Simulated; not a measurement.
Si:
```cif
data_Si8
_chemical_formula_sum 'Si8'
_space_group_name_H-M_alt 'P 1'
_space_group_IT_number 1
_cell_length_a 5.75677
_cell_length_b 5.75677
_cell_length_c 5.75677
_cell_angle_alpha 109.471
_cell_angle_beta 109.471
_cell_angle_gamma 109.471
loop_
_space_group_symop_operation_xyz
  'x, y, z'
loop_
_atom_site_label
_atom_site_type_symbol
_atom_site_fract_x
_atom_site_fract_y
_atom_site_fract_z
_atom_site_occupancy
Si1 Si 0.20144 0.20144 0.20144 1
Si2 Si 0.50000 0.00000 0.29856 1
Si3 Si 0.29856 0.50000 0.00000 1
Si4 Si 0.00000 0.29856 0.50000 1
Si5 Si 0.79856 0.79856 0.79856 1
Si6 Si 0.50000 0.00000 0.70144 1
Si7 Si 0.70144 0.50000 0.00000 1
Si8 Si 0.00000 0.70144 0.50000 1
```

Relaxed with DFT-r²SCAN with PAW potentials. Indices refer to the conventional cell of Ia-3, a = b = c = 6.647 Å, α = β = γ = 90.00°.

Problem. Simulate the powder diffraction pattern (neutron, λ = 1.5401 Å; lines above 1 %) up to 2θ = 90°.

Solution. Simulated powder pattern, neutron, λ = 1.5401 Å (kinematic, ideal powder, no thermal factors, coherent scattering alone; the 30 strongest lines at most, above 1 %, up to 2θ = 90°):

| 2θ (°) | d (Å) | I/Imax (%) | hkl |
|---|---|---|---|
| 26.79 | 3.324 | 13 | (200) |
| 32.97 | 2.714 | 81 | (211) |
| 38.25 | 2.350 | 1.2 | (220) |
| 51.37 | 1.777 | 100 | (321)+(312) |
| 55.21 | 1.662 | 27 | (400) |
| 58.88 | 1.567 | 11 | (411) |
| 62.41 | 1.486 | 7.9 | (420)+(402) |
| 65.82 | 1.417 | 10 | (332) |
| 72.41 | 1.304 | 22 | (413)+(431) |
| 78.77 | 1.214 | 31 | (512)+(521) |
| 81.89 | 1.175 | 21 | (440) |
| 84.98 | 1.140 | 2.7 | (433) |
| 88.06 | 1.108 | 17 | (600)+(442) |

The workflow started from an entry of the Crystallography Open Database (COD), which files this formula under 3 space groups. It is not the phase usual at ambient conditions (space group No. 227). Symmetry was held in the r²SCAN relaxation; of distortions, only those at the zone centre were tested.

Potentials: the earlier of the program's two PAW sets.
